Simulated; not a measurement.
Bi₂Pd₃S₂ in space group I2_13 (No. 199; Bi on 8a, Pd on 12b, S on 8a) at seven volumes, DFT-PBEsol with PAW potentials, atoms relaxed at each in a fixed cubic cell. One row is withheld.

```csv
V (Å³/atom),P (GPa)
18.536,?
19.147,5.51
19.758,2.53
20.369,0.00
20.980,-2.06
21.591,-3.74
22.202,-5.09
```

Q: Fit the shown pressures and predict the withheld one.

A: Third-order Birch–Murnaghan: P = (3/2)B₀(x^(7/2) − x^(5/2))[1 + (3/4)(B′ − 4)(x − 1)] with x = (V₀/V)^(2/3). Least squares on the six rows gives V₀ = 20.370 Å³/atom, B₀ = 75.21 GPa, B′ = 5.53. At V = 18.536, x = 1.0649 and P = 9.21 GPa. The run itself gave 9.16 GPa.

The workflow started from a Materials Project entry (that database holds measured and hypothetical structures alike); the Crystallography Open Database copy checked does not list it. Whether it is the stable phase at ambient conditions was not checked. The PBEsol relaxation kept the symmetry of its start; whether a distortion lowers the energy is not shown. The run is not spin-polarised. Scalar-relativistic: spin–orbit coupling is off unless named, which matters more the heavier the elements.

Potentials: the later of the program's two PAW sets.
